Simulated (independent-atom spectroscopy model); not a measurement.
X-ray reflectivity of Au / SiC

Model calculation of the specular X-ray reflectivity by Parratt recursion with Névot-Croce roughness and Henke factors; no beam divergence or background; θ is the grazing angle of incidence, not 2θ. Photon energy 8047.8 eV; layers from the top.

```
layer  density (g/cm³)  thickness (nm)  roughness of its top (nm)
   Au            18.08            2.49                       0.55
  SiC             3.21       substrate                       0.46
```

(θ (°), log₁₀ R): (0.100, -0.02), (0.150, -0.03), (0.200, -0.05), (0.250, -0.08), (0.300, -0.30), (0.350, -0.43), (0.400, -0.55), (0.450, -0.66), (0.500, -0.77), (0.550, -0.88), (0.600, -0.98), (0.650, -1.09), (0.700, -1.19), (0.750, -1.30), (0.800, -1.40), (0.850, -1.51), (0.900, -1.62), (0.950, -1.73), (1.000, -1.85), (1.050, -1.97), (1.100, -2.09), (1.150, -2.22), (1.200, -2.35), (1.250, -2.49), (1.300, -2.64), (1.350, -2.79), (1.400, -2.96), (1.450, -3.14), (1.500, -3.33), (1.550, -3.54), (1.600, -3.77), (1.650, -4.04), (1.700, -4.36), (1.750, -4.77), (1.800, -5.39), (1.850, -6.93), (1.900, -5.88), (1.950, -5.29), (2.000, -5.01), (2.050, -4.85)

The reflectivity stays below one half from 0.35° on. Away from its ends the grid shows 1 minimum deeper than 0.02 in log₁₀ R, and log₁₀ R is -4.8 at 2.05°.
